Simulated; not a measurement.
Crystals of one structure type (cubic perovskite) and one family of elements, relaxed and computed with DFT-r²SCAN with PAW potentials; HSE06 gaps on those cells.

| crystal | gap (eV) | HSE06 gap (eV) |
|---|---|---|
| BaTiO3 | 2.17 | 3.21 |
| SrTiO3 | 2.26 | ? |
| BaZrO3 | 3.73 | 4.69 |
| BaHfO3 | 4.19 | 5.18 |

Fit a straight line to E_g(HSE06) against E_g and predict the withheld value.

Least squares on the 3 shown rows: E_g(HSE06) = 0.968 × E_g + (1.104), with a scatter of 0.02. For SrTiO3 this gives 3.29. The run itself gave 3.32, close to the line: with only three points fitted, so small a miss says nothing particular about SrTiO3.

Not the usual ambient phase: BaTiO3, cubic perovskite. All cells were relaxed under the symmetry of their starts (and spin orders); stability against distortions was not tested throughout. Rows with no word on spin ran without spin polarisation. Scalar-relativistic: spin–orbit coupling is off unless named, which matters more the heavier the elements.

Potentials: the later of the program's two PAW sets.
